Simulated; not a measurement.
### Question
Free-standing sheets of AgI, flat honeycomb layer and SrTe, P-3m1 layer are relaxed with the unnamed program at the PBE level (PAW). Aligned at the vacuum level, what band offsets and what type of junction result?

### Answer
AgI: VBM -5.54, CBM -3.84 eV; SrTe: VBM -5.20, CBM -2.21 eV. Valence offset 0.34 eV (SrTe higher), conduction offset 1.63 eV (AgI lower): type II (staggered).

Mismatch of the primitive lattice constants: 4.786 against 5.562 Å, 14.0 %.

Natural alignment of Kohn–Sham levels: no interface dipole, strain or quasiparticle shift.

All cells were relaxed under the symmetry of their starts (and spin orders); stability against distortions was not tested throughout. Rows with no word on spin ran without spin polarisation. Scalar-relativistic: spin–orbit coupling is off unless named, which matters more the heavier the elements. Constructed layers (a layer type filled with these elements): AgI, flat honeycomb layer; SrTe, P-3m1 layer.

Potentials: the later of the program's two PAW sets.

Edges and masses are those of Kohn–Sham bands, whose gap is no quasiparticle gap.
